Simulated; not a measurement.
V2CdO6 in space group C2/m (No. 12; Pearson symbol mS18) is relaxed with plane-wave PAW HSE06. What lattice parameters of the conventional cell result?

a = 10.361 Å, b = 3.586 Å, c = 7.122 Å, β = 100.7°.

Give the free coordinates with the occupied sites.

In one choice of origin and axes:

| atom | site | symmetry | x | y | z |
|---|---|---|---|---|---|
| V | 4i | m | 0.2494 | 0.0000 | 0.1776 |
| Cd | 2c | 2/m | 0.5000 | 0.5000 | 0.5000 |
| O | 4i | m | 0.1155 | 0.0000 | 0.2607 |
| O | 4i | m | 0.2623 | 0.5000 | 0.1037 |
| O | 4i | m | 0.3774 | 0.0000 | 0.3586 |

Is it a metal or does it have a gap at this level?

A gap of 4.29 eV.

The first step of the workflow began from a Materials Project structure, measured or hypothetical; the Crystallography Open Database files this formula in space group No. 12, but the cells were not matched. Its standing as an ambient phase is unchecked. Symmetry was held in the HSE06 relaxation; its stability against distortions is not shown here. No spin polarisation was allowed. The hybrid was solved on a coarse mesh, the path and, where they were found, the r²SCAN edge points; its band edges are the extreme levels among these. Spin–orbit coupling is left out wherever it is not named.

Potentials: the later of the program's two PAW sets.
